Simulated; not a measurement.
Input and command of a calculation (plane waves; scalar-relativistic PAW potentials unless the input names others):

```yaml
crystal:
  lattice:
    - [4.3353688969, 0.0, 0.0]
    - [-2.1676844484, 3.7545395995, 0.0]
    - [0.0, 0.0, 2.8646600089]
  atoms:
    - { symbol: In, position: [0.0, 0.0, 0.0] }
    - { symbol: Cu, position: [0.3333333333, 0.6666666667, 0.5] }
    - { symbol: Cu, position: [0.6666666667, 0.3333333333, 0.5] }
basis:
  ecutwfc: 420
kpoints:
  mp_grid: { grid: [12, 12, 16] }
hamiltonian:
  xc: scan0x
scf:
  occupations: { method: gaussian, width: 0.1 }
  max_iter: 75
output:
  forces: true
  eigenvalues: true
  stress: true
```

```bash
dft run input.yaml --threads 1 --pin off --max-ram 2560MiB --backend cpu --events-out ev --progress --plain --runs-dir out
```

Problem. What will the program do with this input?

Solution. The program refuses it, because of an unknown functional (hamiltonian.xc: "pbe" → "scan0x"). With the sound run's settings it is accepted.

Abridged log:
```
Error: YAML parse error: error: line 15 column 7: hamiltonian.xc: unknown variant `scan0x`, expected one of `lda`, `lda-pw`, `pw92`, `pbe`, `pbesol`, `rpbe`, `revpbe`, `blyp`, `pbe0`, `revpbe0`, `b3lyp`, `b3lyp5`, `hse06`, `wpbeh`, `hiss`, `lc_wpbe`, `cam_b3lyp`, `hf`, `r2scan`, `r2scanh`, `r2scan0`, `r2scan50`
  --> <input>:15:7
   |
13 |   mp_grid: { grid: [12, 12, 16] }
14 | hamiltonian:
15 |   xc: scan0x
   |       ^ hamiltonian.xc: unknown variant `scan0x`, expected one of `lda`, `lda-pw`, `pw92`, `pbe`, `pbesol`, `rpbe`, `revpbe`, `blyp`, `pbe0`, `revpbe0`, `b3lyp`, `b3lyp5`, `hse06`, `wpbeh`, `hiss`, `lc_wpbe`, `cam_b3lyp`, `hf`, `r2scan`, `r2scanh`, `r2scan0`, `r2scan50`
16 | scf:
17 |   occupations: { method: gaussian, width: 0.1 }
   |
```